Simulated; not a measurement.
Task: ZrW$_{2}$ (cubic Laves (MgCu2 type), Fd-3m) is relaxed with DFT-r²SCAN with PAW potentials. What lattice parameters of the conventional cell result?

Result: a = 7.630 Å.

The first step of the workflow began from a Materials Project structure, measured or hypothetical; the Crystallography Open Database files this formula in space group No. 227, but the cells were not matched. Its standing as an ambient phase is unchecked. The r²SCAN relaxation kept the symmetry of its start; whether a distortion lowers the energy is not shown. The run is not spin-polarised. Scalar-relativistic: spin–orbit coupling is off unless named, which matters more the heavier the elements.

Potentials: the later of the program's two PAW sets.
